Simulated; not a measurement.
A: Te (trigonal-Te type, space group P3_121), a = 4.518 Å, b = 4.518 Å, c = 5.956 Å, α = 90.00°, β = 90.00°, γ = 120.00°
B: Al2Cu (Al2Cu type, space group I4/mcm), a = b = 6.0595 Å, c = 4.8745 Å, α = β = γ = 90.00°
C: SiS₂ (SiS2 type, space group Ibam), a = 6.366 Å, b = 11.113 Å, c = 5.593 Å, α = 90.00°, β = 90.00°, γ = 90.00°

Scan: energy against volume (even scaling of the relaxed cell, symmetry kept). All come from one method, each on a k mesh of its own. Al2Cu is run without spin polarisation. All were relaxed with their symmetry unable to fall. Spin-orbit coupling is left out. SiS2 is the known phase built of chains. PBE lacks the dispersion that holds the chains together, so its relaxed cell is much too large.

### Question
Order them by bulk modulus at fixed cell shape (fitted) (highest first) at the level PBE (plane waves to 420 eV, PAW, scalar-relativistic).

### Answer
B (100 GPa), A (23.3 GPa), C (11.3 GPa)

(Under strain, the slope of the energy per volume gives the stress and its curvature an elastic modulus.)
